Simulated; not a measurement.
**Question.** NaNbO$_{3}$ (cubic perovskite, Pm-3m) is relaxed with PBE in a plane-wave PAW code. What lattice parameters of the conventional cell result?

**Answer.** a = 3.976 Å.

**Question.** Is it a metal or does it have a gap at this level?

**Answer.** A gap of 1.65 eV, indirect.

This is a known high-temperature phase of the composition, computed here at zero pressure and temperature. Symmetry was held in the PBE relaxation. At this level the phase is dynamically unstable (imaginary phonons). No spin polarisation was allowed. Spin–orbit coupling is left out wherever it is not named.

Potentials: the later of the program's two PAW sets.
